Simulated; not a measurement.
## LiYbO2: reading a single point

```xyz
8
Lattice="3.0495 0.0000 0.0000 -1.5247 2.6409 0.0000 0.0000 -3.5212 10.4475" Properties=species:S:1:pos:R:3 pbc="T T T"
Li    1.5247   -0.8803    2.6119
Li    1.5247   -2.6409    7.8356
Yb    0.0000    0.0000    0.0000
Yb    0.0000   -1.7606    5.2238
O     0.0000    0.0000    4.1059
O     0.0000   -1.7606    9.3296
O     1.5247    0.8803    1.1179
O     1.5247   -0.8803    6.3416
```

Method: PBE, with U_eff = 7.44 eV on Yb f (all-electron-ortho-atomic projectors), collinear spin; PAW, plane waves to 420 eV, 8×8×4 Γ-centred mesh, cold occupations (width 0.0508 eV), atoms fixed.

Magnetic state (reached from a saved solution, and it need not be the lowest): Yb3 down, Yb4 up.

**Moments.** Yb3 -0.98, Yb4 +0.98 μB of spin moment in Bader basins; net size 0.00 μB a cell.
**Electronic structure.** The gap is 3.61 eV, indirect or between spins (the least direct gap found is 3.87 eV). A semilocal functional usually gives too small a gap.
**Band edges.** Within 0.7 eV of the edges, the states project mainly on O p (90 %) below the gap and on Yb f (94 %) above it.
**Contacts.** Yb–O at 2.09 Å: least valence density 0.67 e/Å³ and ELF 0.17 there. Li–O at 2.31 Å: least valence density 0.09 e/Å³ and ELF 0.02 there, a closed-shell (ionic or weak) contact. Both are smooth PAW fields, read partly inside the augmentation spheres.

Origin: a known structure type with other elements, at an estimated volume, so it need not be a known compound. Caveats: atoms or cell far from equilibrium.

Cost: the run behind this (8 atoms in its input) took 5.1 min of wall time on one thread (processor not recorded). The program was a development build.
